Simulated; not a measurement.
SiRu (P2_13) was relaxed and computed twice (plane waves, PAW), once with PBE and once with PBEsol.

|  | run 1 | run 2 |
|---|---|---|
| cell | a = b = c = 4.7366 Å, α = β = γ = 90.00° | a = 4.6900 Å, b = 4.6900 Å, c = 4.6900 Å, α = 90.00°, β = 90.00°, γ = 90.00° |
| gap (eV) | 0.22 | 0.22 |
| ΔH_f (eV/atom) | -0.63 | -0.71 |
| B₀ by P(V) fit (GPa) | 206 | 230 |

Task: Which run used which functional?

Result: Run 1 is PBE, run 2 is PBEsol.

All cells were relaxed under the symmetry of their starts (and spin orders); stability against distortions was not tested throughout. Rows with no word on spin ran without spin polarisation. Spin–orbit coupling is left out wherever it is not named.

Potentials: the earlier of the program's two PAW sets. The files were generated under PBE; for other functionals the program regenerates the frozen cores, and for LDA and PBEsol the local potential too.

The program is a plane-wave DFT code.

Formation energies count from the lowest solids of the elements computed at the same level, not from gases.
